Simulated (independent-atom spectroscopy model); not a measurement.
# X-ray fluorescence of CaB₂H₈

Material: CaB₂H₈, density 1.067 g/cm³ (from a DFT-relaxed cell). Simulated primary fluorescence of a thick homogeneous sample (Sherman equation, xraylib cascade cross sections); no secondary enhancement or detector response. Only a fixed set of main lines is modelled (Kα, Kβ; from Sc Lℓ, Lη, Lα, Lβ1-4,6,15, Lγ1-3; from Gd Mα and Mβ, which are rough), and Siegbahn partners within 80 eV are merged at their weighted mean. Lines under 1 keV or 0.3 % are left out.

Input settings:

```yaml
task: "xrf"
elements: ["Ca", "B", "H"]
counts: [1, 2, 8]
density: 1.067   # g/cm^3
photon_energy: 17.479   # keV
incidence_angle: 60   # deg
take_off_angle: 40   # deg
```

Conditions: 17.479 keV photons, incidence 60°, take-off 40° from the surface.

| energy (keV) | assignment | relative intensity | depth (μm) |
| --- | --- | --- | --- |
| 3.690 | Ca Kα1,2 | 100.0 | 58 |
| 4.013 | Ca Kβ1,3 | 15.5 | 72 |

The depth is the 1/e sampling depth of each line in this geometry.

No peak is listed for B, H: its lines are not excited, lie outside the range or fall under the cut.
